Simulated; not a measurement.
The relaxed structure here is a generated cell of TiSi2: the first start was made by placing the elements on the sites of a structure type, and the end was not matched to a known phase here, so it may be hypothetical. Known forms of TiSi2 include space group No. 63, 70.

The end point of a relaxation of TiSi$_{2}$. Space group C2/m (No. 12). Computed with r2SCAN (plane waves to 500 eV, PAW, scalar-relativistic).

Space group C2/m (No. 12); a = 8.8227 Å, b = 3.5104 Å, c = 7.2204 Å, α = γ = 90.00°, β = 120.00°

```tsv
atom	site	symmetry	x	y	z
Ti	4i	m	0.3091	0.0000	0.2404
Si	4i	m	0.3463	0.0000	0.6294
Si	4i	m	0.0292	0.0000	0.8588
```
(The calculation used a cell of 6 atoms; values per cell refer to that cell.)

| Item | Result |
|---|---|
| Volume per atom | 16.14 Å³ |
| Band gap | zero (metallic) |
| Density of states at the Fermi level | about 0.61 states/eV/atom (0.05 eV Fermi–Dirac broadening, 15×15×8 k-mesh) |
| Shortest distances | Si–Si 2.34 Å; Si–Ti 2.58 Å; Ti–Ti 3.51 Å |
| k-mesh | 15×15×8 |

Band energies at high-symmetry points (eV from the Fermi level; labels of this space group; no spin-orbit coupling), from −5 eV up to 1.9 eV:

| point | energies |
|---|---|
| Γ | -3.40 -3.39 -2.77 -2.72 -2.37 -1.91 -1.37 -0.87 0.31 1.43 1.74 1.74 |
| C | -4.86 -3.68 -2.33 -2.27 -1.92 -1.47 -0.09 -0.06 1.14 |
| C2 | -4.86 -3.68 -2.33 -2.27 -1.92 -1.47 -0.09 -0.06 1.14 |
| Y2 | -4.65 -3.61 -1.86 -1.46 -1.35 -0.76 -0.47 -0.34 0.20 0.95 1.15 |
| M2 | -4.47 -3.38 -1.57 -1.56 -1.30 -0.98 -0.04 -0.02 0.33 0.48 0.61 1.76 |
| D | -4.18 -3.07 -2.69 -2.11 -1.67 -1.43 -0.58 -0.19 1.67 |
| D2 | -4.18 -3.07 -2.69 -2.11 -1.67 -1.43 -0.58 -0.19 1.67 |
| A | -3.23 -2.69 -2.67 -2.47 -1.75 -1.27 -1.26 0.04 1.01 1.35 |

No spin polarisation in the result.

It was reached from a disturbed copy of a Fm-3m (No. 225) cell (fluorite type), against which it lies -0.57 eV/atom.
